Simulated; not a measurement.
TiPbO₃:
```xyz
5
Lattice="3.8388 0.0000 0.0000 0.0000 3.8388 0.0000 0.0000 0.0000 4.7817" Properties=species:S:1:pos:R:3 pbc="T T T"
Pb     0.0000     0.0000     4.5779
Ti     1.9194     1.9194     2.4689
O      1.9194     1.9194     0.7289
O      1.9194     0.0000     3.0006
O      0.0000     1.9194     3.0006
```

Relaxed with PBE. Special points in fractions of this cell's reciprocal vectors: Γ (0.000, 0.000, 0.000); X (0.000, 0.500, 0.000); M (0.500, 0.500, 0.000); Z (0.000, 0.000, 0.500); R (0.000, 0.500, 0.500); A (0.500, 0.500, 0.500).

**Question.** List the band energies nearest the valence-band maximum at these points for plane-wave PAW PBE with spin–orbit coupling.

**Answer.** In eV from the valence-band maximum; about four levels below and three above (degenerate sets whole), none deeper than 8.9 eV; points with the same levels are listed once.

```tsv
k	below	above
Γ	-1.23 -1.23 -1.18 -1.18	1.95 1.95 3.70 3.70
X	-2.14 -2.14 0.00 0.00	2.66 2.66 3.18 3.18
M	-2.29 -2.29 -0.41 -0.41	2.65 2.65 3.24 3.24
Z	-1.27 -1.27 -1.23 -1.23	1.95 1.95 2.47 2.47
R	-1.42 -1.42 -0.91 -0.91	2.93 2.93 3.46 3.46
A	-1.24 -1.24 -0.41 -0.41	2.75 2.75 3.04 3.04
```

Space group P4mm. Its axis ratio c/a = 1.25 departs by over 6 % from that of the usual cell of this phase: another minimum, or an error of the functional. Symmetry was held in the PBE relaxation; phonons on a q-mesh show no instability. No spin polarisation was allowed.

Potentials: the later of the program's two PAW sets.
